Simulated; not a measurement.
CaO (rock salt, space group No. 225), the unnamed program at the PBEsol level (PAW). The conduction-band minimum lies at X, with 3 equivalent valleys. Second derivatives d²E/dk² of the lowest band at one valley (eV·Å²), along Cartesian directions:

| direction | d²E/dk² |
|---|---|
| [100] | 5.494 |
| [010] | 18.17 |
| [001] | 18.17 |
| [110] | 11.83 |
| [101] | 11.83 |
| [011] | 18.17 |

Q: Find the principal effective masses, the density-of-states mass and the conductivity mass.

A: Off-diagonal terms follow from H_xy = H[110] − (H_xx + H_yy)/2, and m*/mₑ = 7.620 eV·Å² over each eigenvalue: 0.42, 0.42, 1.4. One valley's DOS mass (m₁m₂m₃)^(1/3) = 0.62, conductivity mass 3/(Σ 1/mᵢ) = 0.55 mₑ.

Q: What effective density of states Nc follows at 300 K for parabolic valleys?

A: Nc = 2.509e19 × 3 × (0.62)^(3/2) ≈ 3.7e19 cm⁻³.

Space group Fm-3m (rock salt). The PBEsol relaxation kept the symmetry of its start. The volume moved by -56 % from the start of the relaxation.

Potentials: the earlier of the program's two PAW sets. The files were generated under PBE; for other functionals the program regenerates the frozen cores, and for LDA and PBEsol the local potential too.

Edges and masses are those of Kohn–Sham bands, whose gap is no quasiparticle gap.
